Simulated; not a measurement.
Input:

MoN:
```xyz
4
Lattice="2.8597 0.0000 0.0000 -1.4299 2.4766 0.0000 0.0000 0.0000 5.6827" Properties=species:S:1:pos:R:3 pbc="T T T"
Mo     0.0000     0.0000     0.0000
Mo     0.0000     0.0000     2.8414
N      1.4299     0.8255     1.4207
N      0.0000     1.6511     4.2621
```

This is the PBE-relaxed structure.

Task: All from PBE in a plane-wave PAW code, unless another level is named. Give the electronic character.

Result: metallic (no gap).

Task: And the formation energy from the elements (no fitted shifts)?

Result: -0.38 eV/atom.

Task: Give the density of states at the Fermi level.

Result: 0.48 states/eV per atom (mean over ±0.08 eV).

Space group P6_3/mmc (NiAs type). The workflow started from a Materials Project entry (that database holds measured and hypothetical structures alike); the Crystallography Open Database copy checked does not list it. COD files the formula under space group No. 186, so this cell is another polymorph or a model. Its standing as an ambient phase is unchecked. Symmetry was held in the PBE relaxation; its stability against distortions is not shown here. The run is not spin-polarised. The references are the lowest solids computed at this level, not always the standard phases (solids in place of the gases). Spin–orbit coupling is left out wherever it is not named.

Potentials: the later of the program's two PAW sets.
